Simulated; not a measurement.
A starting guess for PI2:

```yaml
crystal:
  lattice:
    - [-2.04331, -0.89790, -6.99874]
    - [-1.00711, -6.97163, 0.00000]
    - [-4.46100, 0.00000, 0.00000]
  atoms:
    - { symbol: P, position: [0.03720, 0.86050, 0.39300] }
    - { symbol: P, position: [0.96280, 0.13950, 0.60700] }
    - { symbol: I, position: [0.33755, 0.77166, 0.55761] }
    - { symbol: I, position: [0.66245, 0.22834, 0.44239] }
    - { symbol: I, position: [0.80576, 0.69150, 0.81761] }
    - { symbol: I, position: [0.19424, 0.30850, 0.18239] }
```

Problem. What pressure and largest force component does LDA (plane waves, PAW) find here?

Solution. -1.0 GPa and 0.12 eV/Å.

Problem. Cell and atoms are relaxed under the start's symmetry. What changes?

Solution. The volume shrinks by 11.2 % and the energy changes by -18 meV/atom; space group P-1. Structure at the end of this first relaxation, on a 4×4×6 k-mesh:
```yaml
crystal:
  lattice:
    - [-1.88387, -0.87881, -6.81281]
    - [-0.96195, -6.71815, -0.00374]
    - [-4.21587, -0.00651, 0.03090]
  atoms:
    - { symbol: P, position: [0.03906, 0.85771, 0.38289] }
    - { symbol: P, position: [0.96094, 0.14229, 0.61711] }
    - { symbol: I, position: [0.34726, 0.77126, 0.57304] }
    - { symbol: I, position: [0.65274, 0.22874, 0.42696] }
    - { symbol: I, position: [0.80052, 0.68311, 0.82630] }
    - { symbol: I, position: [0.19948, 0.31689, 0.17370] }
```

The workflow started from an entry of the Crystallography Open Database (COD, 120 K). Its standing as an ambient phase is unchecked. The LDA relaxation kept the symmetry of its start; whether a distortion lowers the energy is not shown. A crystal of weakly bound molecules computed without a dispersion correction: the cell and the soft elastic constants depend strongly on that. Scalar-relativistic: spin–orbit coupling is off unless named, which matters more the heavier the elements.

Potentials: the later of the program's two PAW sets.
